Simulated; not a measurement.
A plane-wave DFT run (scalar-relativistic PAW potentials unless the input names others): input and command.

```yaml
crystal:
  lattice:
    - [6.3333641234, 0.0, 0.0]
    - [0.0, 6.3333641234, 0.0]
    - [0.0, 0.0, 6.3333641234]
  atoms:
    - { symbol: Rb, position: [0.0, 0.5, 0.5] }
    - { symbol: Rb, position: [0.5, 0.0, 0.5] }
    - { symbol: Rb, position: [0.5, 0.5, 0.0] }
    - { symbol: Rh, position: [0.0, 0.0, 0.0] }
    - { symbol: W, position: [0.5, 0.5, 0.5] }
basis:
  ecutwfc: "50 eV"
kpoints:
  mp_grid: { grid: [6, 6, 6] }
hamiltonian:
  xc: pbe
scf:
  occupations: { method: gaussian, width: 0.1 }
  max_iter: 60
output:
  forces: true
  eigenvalues: true
  stress: true
```

```bash
dft run input.yaml --threads 1 --pin off --max-ram 2560MiB --backend cpu --events-out ev --progress --plain --runs-dir out
```

Abridged log:
```
Basis set: ecut = 50 eV, 203 PW (Γ), exchange–correlation on 30×30×30 points (8 copies of the dense FFT grid, shifted against one another)
Bands: 35, of which v1, the nominal top of the filled ones, is band 29 counted from 1 (28 counted from 0)
Symmetry: 48 space group operations
k-points: 20 of 216
SCF iter   1: F=—  HF=-26019.827582 eV  |F-HF|=—  |Δ(HF+E_count)|=         —  Δρ=5.31e-1  dr2=9.87e2  ethr=1.77e-3  ⟨swp⟩=8.0  Hψ=3403  notcnv=0
SCF iter   2: F=—  HF=-25394.617528 eV  |F-HF|=—  |Δ(HF+E_count)|=    6.25e2  Δρ=1.02e-1  dr2=7.41e1  ethr=1.77e-3  ⟨swp⟩=5.2  Hψ=4355  notcnv=0  defer=11
SCF iter   3: F=—  HF=-25353.229025 eV  |F-HF|=—  |Δ(HF+E_count)|=    4.14e1  Δρ=1.97e-2  dr2=4.14e0  ethr=1.77e-3  ⟨swp⟩=5.3  Hψ=2402  notcnv=0  defer=8
SCF iter   4: F=—  HF=-25359.200481 eV  |F-HF|=—  |Δ(HF+E_count)|=    5.97e0  Δρ=7.50e-2  dr2=9.40e1  ethr=1.77e-3  ⟨swp⟩=4.0  Hψ=1626  notcnv=0  defer=12  recentre
SCF iter   5: F=—  HF=-25353.106988 eV  |F-HF|=—  |Δ(HF+E_count)|=    6.09e0  Δρ=1.37e-2  dr2=2.53e0  ethr=1.77e-3  ⟨swp⟩=3.6  Hψ=1331  notcnv=0  defer=8
SCF iter   6: F=—  HF=-25353.041306 eV  |F-HF|=—  |Δ(HF+E_count)|=   6.57e-2  Δρ=4.16e-3  dr2=2.09e-1  ethr=1.77e-3  ⟨swp⟩=1.8  Hψ=842  notcnv=0  defer=7
SCF iter   7: F=—  HF=-25353.056004 eV  |F-HF|=—  |Δ(HF+E_count)|=   1.47e-2  Δρ=4.38e-3  dr2=2.91e-1  ethr=3.60e-4  ⟨swp⟩=1.1  Hψ=750  notcnv=0  defer=9
SCF iter   8: F=—  HF=-25353.042702 eV  |F-HF|=—  |Δ(HF+E_count)|=   1.33e-2  Δρ=2.73e-3  dr2=1.25e-1  ethr=3.60e-4  ⟨swp⟩=1.0  Hψ=690  notcnv=0  defer=7
SCF iter   9: F=—  HF=-25353.035184 eV  |F-HF|=—  |Δ(HF+E_count)|=   7.52e-3  Δρ=1.04e-3  dr2=1.85e-2  ethr=2.15e-4  ⟨swp⟩=1.0  Hψ=690  notcnv=0  defer=7
SCF iter  10: F=—  HF=-25353.034081 eV  |F-HF|=—  |Δ(HF+E_count)|=   1.10e-3  Δρ=6.64e-5  dr2=5.97e-5  ethr=3.18e-5  ⟨swp⟩=1.0  Hψ=690  notcnv=0  defer=7
SCF iter  11: F=—  HF=-25352.602510 eV  |F-HF|=—  |Δ(HF+E_count)|=   4.32e-1  Δρ=5.03e-4  dr2=4.16e-3  ethr=1.03e-7  ⟨swp⟩=3.0  Hψ=1378  notcnv=0  defer=9
SCF iter  12: F=—  HF=-25352.602529 eV  |F-HF|=—  |Δ(HF+E_count)|=   1.90e-5  Δρ=5.24e-4  dr2=4.51e-3  ethr=1.03e-7  ⟨swp⟩=1.0  Hψ=691  notcnv=0  defer=9
SCF iter  13: F=—  HF=-25352.602587 eV  |F-HF|=—  |Δ(HF+E_count)|=   5.85e-5  Δρ=5.83e-4  dr2=5.61e-3  ethr=1.03e-7  ⟨swp⟩=1.0  Hψ=690  notcnv=0  defer=9
SCF iter  14: F=—  HF=-25352.602351 eV  |F-HF|=—  |Δ(HF+E_count)|=   2.36e-4  Δρ=2.74e-4  dr2=1.22e-3  ethr=1.03e-7  ⟨swp⟩=2.0  Hψ=794  notcnv=0  defer=9
SCF iter  15: F=—  HF=-25352.602283 eV  |F-HF|=—  |Δ(HF+E_count)|=   6.77e-5  Δρ=1.47e-5  dr2=2.60e-6  ethr=1.03e-7  ⟨swp⟩=1.9  Hψ=784  notcnv=0  defer=9
SCF iter  16: F=-25352.602283 eV  HF=-25352.602283 eV  |F-HF|=2.04e-8  |Δ(HF+E_count)|=   2.06e-7  Δρ=2.61e-6  dr2=4.03e-8  ethr=1.72e-10  ⟨swp⟩=7.6  Hψ=2797  notcnv=0
SCF 1 converged in 16 iterations: F = -25352.602283 eV  dr2 = 4.03e-8
Following the negative reading down, search 1: the free energy F (with its fill's electron-count term) along its direction. At the converged state itself: F - F(close) = +3.529e-10 eV
  point 1 (+, 4.0e-4 eV away): F - F(close) = +7.149e-2 eV
  point 2 (-, 4.0e-4 eV away): F - F(close) = +1.058e-1 eV
The SCF converged. Along the directions that its mixing steps explored, a Ritz value of the dielectric operator 1 − χ₀K read negative at each of the last 4 readings (its real part and the size of its imaginary part sum to between -85 and -1.6).
The result is that of the SCF whose close was followed: no lower state was reached; 0 iterations were spent on what was left
SCF converged after 16 iterations
Free energy (F): -25352.602283 eV
Harris-Foulkes:  -25352.602283 eV  (|F-HF|=2.04e-8)
Internal energy: -25352.546254 eV  (E = F + TS)
E sigma→0 (E₀):  -25352.574269 eV
Entropy (-TS):   -0.056029 eV (-11.206 meV/atom)
Fermi energy:    5.249646 eV
--- Forces (eV/Å), atoms counted from 1 ---
  atom   1  Rb     0.00000000     0.00000000     0.00000000
  atom   2  Rb     0.00000000     0.00000000     0.00000000
  atom   3  Rb     0.00000000     0.00000000     0.00000000
  atom   4  Rh     0.00000000     0.00000000     0.00000000
  atom   5  W      0.00000000     0.00000000     0.00000000
--- Stress (GPa, compression-positive) ---
      -26.492939       0.000000       0.000000
        0.000000     -26.492939       0.000000
        0.000000       0.000000     -26.492939
  P = ⅓ Tr σ = -26.4929 GPa (-264.929 kbar)
```

Task: What should be changed?

Result: The fault is a cutoff far too low (basis.ecutwfc: 420 → "50 eV", the first being the value of the sound run). Setting it back cures it. The log, from which this was withheld above, says: «Warning: basis.ecutwfc = 50 eV is below the records' recommended 420 eV, and the density's cutoff is lower with it unless basis.ecutrho_ratio is high enough to keep the records' density cutoff: compare with a run at a higher cutoff» The run converged all the same, with an energy at zero smearing 244.9 eV/atom above the reference's, pressure -26.49 GPa, largest force 0.000 eV/Å, no gap on the mesh, so convergence alone doesn't show that an input is right. A reference run on usual settings, whose relaxation ended at this geometry, converged, and the end of its own relaxation has pressure 0.00 GPa, largest force 0.000 eV/Å, no gap on the mesh.

It took 2.4 s on 1 thread of Arm Neoverse V2, on a shared host, peak memory 0.28 GiB.